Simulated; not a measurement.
A run. Input:

Input:
```yaml
crystal:
  lattice:
    - [5.1326604505, 0.0, 0.0]
    - [-2.5663302253, 4.4450143392, 0.0]
    - [0.0, 0.0, 16.8631074406]
  atoms:
    - { symbol: Cs, position: [0.0, 0.0, 0.0] }
    - { symbol: Cs, position: [0.0, 0.0, 0.5] }
    - { symbol: Cs, position: [0.3333333333, 0.6666666667, 0.25] }
    - { symbol: Cs, position: [0.6666666667, 0.3333333333, 0.75] }
kpoints:
  mp_grid: { grid: [9, 9, 3] }
  band_path:
    path:
      - [[0.0, 0.0, 0.0], [0.5, 0.0, 0.0], [0.3333333333, 0.3333333333, 0.0], [0.0, 0.0, 0.0], [0.0, 0.0, 0.5], [0.5, 0.0, 0.5], [0.3333333333, 0.3333333333, 0.5], [0.0, 0.0, 0.5]]  # Γ-M-K-Γ-A-L-H-A
      - [[0.5, 0.0, 0.5], [0.5, 0.0, 0.0]]  # L-M
      - [[0.3333333333, 0.3333333333, 0.5], [0.3333333333, 0.3333333333, 0.0]]  # H-K
    npoints: 12
basis: { xc_grid: 2 }
hamiltonian:
  xc: lda
  pseudopotentials: { kind: paw }
scf:
  n_extra_bands: 8
  convergence: { dr2_threshold: 0.0000000001 }
  occupations: { method: gaussian, width: 0.1 }
checkpoint: { write: metal.run }
output:
  forces: true
  stress: true
  eigenvalues: true
  cutoff_correction: 700 eV
  dos:
    e_range: [-15.0, 12.0]
    de: 0.05
    nscf_kmesh: { grid: [14, 14, 4] }
    projected: { site_lists: { cell: [Cs] } }
```

Output (shortened):

```
Pseudopotential: Cs, paw, valence charge 9
Functional definition: SPW92
Crystal: 4 atoms, lattice volume = 384.728 Å³
Basis set: ecut = 420 eV, 7551 PW (Γ), exchange–correlation on 72×72×240 points (8 copies of the dense FFT grid, shifted against one another)
Bands: 26, of which v1, the nominal top of the filled ones, is band 18 counted from 1 (17 counted from 0)
Symmetry: 24 space group operations
Space group: P63/mmc (ITA 194), of the structure as read, at distance tolerance 7.3e-5 Å
k-points: 24 of 243
SCF iter   1: F=—  HF=-22019.485925 eV  |F-HF|=—  |Δ(HF+E_count)|=         —  Δρ=2.12e-3  dr2=1.09e-2  ethr=1.77e-3  ⟨swp⟩=8.2  Hψ=3379  notcnv=0
preconditioner: auto → Kerker (q_TF=auto, 1.838 Å⁻¹)
SCF iter   2: F=—  HF=-22019.482164 eV  |F-HF|=—  |Δ(HF+E_count)|=   3.76e-3  Δρ=1.16e-3  dr2=3.35e-3  ethr=3.04e-5  ⟨swp⟩=2.0  Hψ=1224  notcnv=0
SCF iter   3: F=—  HF=-22019.482032 eV  |F-HF|=—  |Δ(HF+E_count)|=   1.31e-4  Δρ=1.79e-4  dr2=2.29e-4  ethr=9.31e-6  ⟨swp⟩=2.3  Hψ=994  notcnv=0
SCF iter   4: F=—  HF=-22019.482138 eV  |F-HF|=—  |Δ(HF+E_count)|=   1.06e-4  Δρ=6.75e-5  dr2=4.57e-5  ethr=6.36e-7  ⟨swp⟩=1.8  Hψ=634  notcnv=0
SCF iter   5: F=—  HF=-22019.482152 eV  |F-HF|=—  |Δ(HF+E_count)|=   1.46e-5  Δρ=2.62e-5  dr2=6.28e-6  ethr=1.27e-7  ⟨swp⟩=1.8  Hψ=630  notcnv=0
SCF iter   6: F=—  HF=-22019.482153 eV  |F-HF|=—  |Δ(HF+E_count)|=   6.31e-7  Δρ=5.21e-6  dr2=1.69e-7  ethr=1.74e-8  ⟨swp⟩=1.9  Hψ=636  notcnv=0
SCF iter   7: F=—  HF=-22019.482114 eV  |F-HF|=—  |Δ(HF+E_count)|=   3.91e-5  Δρ=1.31e-6  dr2=1.46e-8  ethr=4.70e-10  ⟨swp⟩=3.0  Hψ=1012  notcnv=0
SCF iter   8: F=—  HF=-22019.482114 eV  |F-HF|=—  |Δ(HF+E_count)|=   2.32e-9  Δρ=4.73e-7  dr2=2.06e-9  ethr=4.05e-11  ⟨swp⟩=2.2  Hψ=1009  notcnv=0
SCF iter  10: F=-22019.482114 eV  HF=-22019.482114 eV  |F-HF|=0.00e0  |Δ(HF+E_count)|=  8.00e-11  Δρ=3.69e-8  dr2=1.05e-11  ethr=1.00e-12  ⟨swp⟩=11.6  Hψ=3024  notcnv=0
SCF 1 converged in 10 iterations: F = -22019.482114 eV  dr2 = 1.05e-11
NSCF: frozen V_eff on 111 k-points
NSCF: frozen V_eff on 72 k-points
SCF converged after 10 iterations
Free energy (F): -22019.482114 eV
Harris-Foulkes:  -22019.482114 eV  (|F-HF|=0.00e0)
Internal energy: -22019.453720 eV  (E = F + TS)
E sigma→0 (E₀):  -22019.467917 eV
Entropy (-TS):   -0.028394 eV (-7.098 meV/atom)
Estimated correction to a cutoff of 700 eV: -0.000526 eV
Fermi energy:    2.826730 eV
--- Per-component energies (eV) ---
  E_band       = -344.250630
  E_kinetic    = 565.037206
  E_local      = -1449.025219  (includes V_loc(G=0)·N_el)
  E_nonlocal   = 131.120633
  E_hartree    = 500.638816
  E_xc         = -685.729938
  E_vxc        = -499.262628  (∫ρ·V_xc dr)
  E_paw        = -19612.076936  (= ΣΔE_a)
  E_vpaw       = -93.398273  (= ΣTr[D̂ρ^β])
  E_aug_tail   = -0.000005  (compensation charges beyond the density's cutoff)
  E_ewald      = -1470.500502
  E_core_change = 1.082225  (= ΣΔE_core)
  E_smearing   = -0.028394  (= −TS)
  E_closure    = 0.000000  (closes the sum)
  Σ components = -22019.482114   (vs F -22019.482114, Δ=0.00e0)
  [band-id]    e_kinetic+e_local+e_nonlocal+2·e_hartree+e_vxc+e_vpaw+e_augmentation_tail = -344.250655   (vs E_band -344.250630, Δ=-2.49e-5)
--- Forces (eV/Å), atoms counted from 1 ---
  atom   1  Cs     0.00000000     0.00000000     0.00000000
  atom   2  Cs     0.00000000     0.00000000     0.00000000
  atom   3  Cs     0.00000000     0.00000000     0.00000000
  atom   4  Cs     0.00000000     0.00000000     0.00000000
  max |Σ_I F_I| component: 2.89e-19 eV/Å
--- Stress (GPa, compression-positive) ---
       -0.000153       0.000000       0.000000
        0.000000      -0.000153       0.000000
        0.000000       0.000000      -0.000146
  P = ⅓ Tr σ = -0.0002 GPa (-0.002 kbar)
--- Band table (eV; the first three rows and the last of 24) ---
  k-point 0: bands = ["-20.9862", "-20.9806", "-20.9777", "-20.9721", "-7.8648", "-7.7449", "-7.7422", "-7.6455", "-7.6455", "-7.6307", "-7.6307", "-7.6279", "-7.6279", "-7.6149", "-7.6130", "-7.6130", "0.9393", "1.6590", "1.6601", "2.6719", "3.8313", …
  k-point 1: bands = ["-20.9853", "-20.9829", "-20.9754", "-20.9730", "-7.8489", "-7.8050", "-7.6802", "-7.6433", "-7.6433", "-7.6375", "-7.6375", "-7.6326", "-7.6210", "-7.6210", "-7.6151", "-7.6151", "1.0273", "1.2795", "2.1024", "2.4981", "3.9254", …
  k-point 2: bands = ["-20.9847", "-20.9795", "-20.9766", "-20.9713", "-7.8549", "-7.7475", "-7.7454", "-7.6685", "-7.6527", "-7.6488", "-7.6453", "-7.6367", "-7.6362", "-7.6333", "-7.6183", "-7.6166", "1.0794", "1.7848", "1.7859", "2.8233", "3.7841", …
  k-point 23: bands = ["-20.9697", "-20.9697", "-20.9668", "-20.9668", "-7.8061", "-7.8056", "-7.8056", "-7.7849", "-7.7731", "-7.7731", "-7.7497", "-7.7497", "-7.6910", "-7.6783", "-7.6783", "-7.6687", "3.5158", "3.5408", "3.5408", "3.5955", "3.6058", …
```

Cost: about 90 core-seconds (a rough figure) on shared cores.

Space group P6_3/mmc (dhcp (α-La type)). The workflow started from a Materials Project entry (that database holds measured and hypothetical structures alike); the Crystallography Open Database copy checked does not list it. It is not the phase usual at ambient conditions (space group No. 229). The LDA relaxation kept the symmetry of its start; its stability against distortions is not shown here. Scalar-relativistic: spin–orbit coupling is off unless named, which matters more the heavier the elements.

Potentials: the later of the program's two PAW sets.

The program is a plane-wave DFT code.
